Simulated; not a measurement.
## Is this AlW3 stable against decomposition?

All numbers below come from DFT PBE, scalar-relativistic, plane waves, PAW. All cells share a 420 eV cutoff and Γ-centred k meshes spaced at most about 0.3 Å⁻¹ (about 0.25 or finer for metals, 2π included). No spin polarisation.

Formation energies are uncorrected and refer to the elements' standard structures at the same level.

Temperature and zero-point effects are left out. Spin–orbit coupling, which can matter for W, is left out.

The competitors are the elements and 4 reference phases of this chemical system (from databases or known types: Al12W, Al2W, Al4W, Al5W), relaxed at the same level; other known phases may be missing.

The candidate was reached from: Tb3Mg type (P4/mmm).

```xyz
4
Lattice="3.3041 0.0000 0.0000 0.0000 3.3041 0.0000 0.0000 0.0000 5.7965" Properties=species:S:1:pos:R:3 pbc="T T T"
Al    0.0000    0.0000    0.0000
W     1.6520    1.6520    4.3834
W     0.0000    0.0000    2.8983
W     1.6520    1.6520    1.4132
```

The lowest competing mixture at this composition:

```csv
phase,space group,source,share of atoms,ΔE_f (eV/atom)
W,-,element,0.7000,0.000
Al5W,P6_322 (No. 182),Materials Project,0.3000,-0.154
```

Problem. What are the hull's energy here, the candidate's formation energy and its margin?

Solution. The hull lies at -0.046 eV/atom, the weighted sum of the last column. The candidate has 0.138 eV/atom, which is 184 meV/atom above it. The candidate matches no cell in the subsets of the Crystallography Open Database and the Materials Project at hand. It is metastable at best. Whether it is a true minimum wasn't tested by phonons.
